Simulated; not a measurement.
The relaxed structure here is a generated cell of YSi2: the first start was made by placing the elements on the sites of a structure type, and the end was not matched to a known phase here, so it may be hypothetical.

One stationary structure of YSi₂. Space group Pnma (No. 62). Calculation: r2SCAN (plane waves to 500 eV, PAW, scalar-relativistic).

```xyz
12
Lattice="6.2136 0.0000 0.0000 0.0000 3.8306 0.0000 0.0000 0.0000 10.4540" Properties=species:S:1:pos:R:3 pbc="T T T"
Si     0.9968     0.9577     3.3272
Si     4.1036     0.9577     1.8999
Si     5.2168     2.8730     7.1269
Si     2.1100     2.8730     8.5542
Si     4.2556     0.9577     6.1356
Si     1.1488     0.9577     9.5455
Si     1.9580     2.8730     4.3185
Si     5.0648     2.8730     0.9085
Y      1.1939     0.9577     6.4568
Y      4.3007     0.9577     9.2242
Y      5.0197     2.8730     3.9972
Y      1.9129     2.8730     1.2298
```

- Volume per atom: 20.74 Å³
- Band gap: no gap (metallic)
- Density of states at the Fermi level: about 0.33 states/eV/atom (0.05 eV Fermi–Dirac broadening, 6×10×4 k-mesh)
- Shortest distances: Si–Si 2.36 Å; Si–Y 2.97 Å
- k-mesh: 6×10×4

Band energies at high-symmetry points (eV from the Fermi level; labels of this space group; no spin-orbit coupling), from −5 eV up to 2.2 eV:

```csv
point,energies
Γ,-4.89 -4.45 -3.13 -2.47 -2.30 -2.23 -2.18 -2.18 -1.81 -1.80 -1.66 -1.41 0.20 0.30 0.86 0.99 1.07 1.17 1.27 1.83 2.00 2.16
X,-4.56 -4.56 -3.72 -3.72 -2.50 -2.50 -2.21 -2.21 -2.03 -2.03 -1.36 -1.36 -0.50 -0.50 0.11 0.11 1.14 1.14 1.63 1.63 1.85 1.85
S,-3.61 -3.61 -3.61 -3.61 -2.40 -2.40 -2.40 -2.40 -1.84 -1.84 -1.84 -1.84 -0.69 -0.69 -0.69 -0.69
Y,-3.76 -3.76 -2.81 -2.81 -2.43 -2.43 -2.40 -2.40 -1.79 -1.79 -1.64 -1.64 -1.03 -1.03 0.22 0.22 0.89 0.89
Z,-3.62 -3.62 -2.77 -2.77 -2.34 -2.34 -1.98 -1.98 -1.42 -1.42 -0.54 -0.54 0.68 0.68 1.09 1.09 1.36 1.36 1.47 1.47
U,-2.87 -2.87 -2.85 -2.85 -2.40 -2.40 -2.16 -2.16 -1.14 -1.14 -0.51 -0.51 0.16 0.16 0.99 0.99 1.68 1.68 1.71 1.71
R,-3.46 -3.46 -3.46 -3.46 -2.77 -2.77 -2.77 -2.77 -1.69 -1.69 -1.69 -1.69 -0.61 -0.61 -0.61 -0.61
T,-3.75 -3.75 -3.08 -3.08 -2.46 -2.46 -2.29 -2.29 -1.59 -1.59 -1.36 -1.36 -0.97 -0.97 -0.80 -0.80 1.86 1.86
```

No spin polarisation in the result.

The run could not lose the symmetry of its start, so the end can be a saddle point.
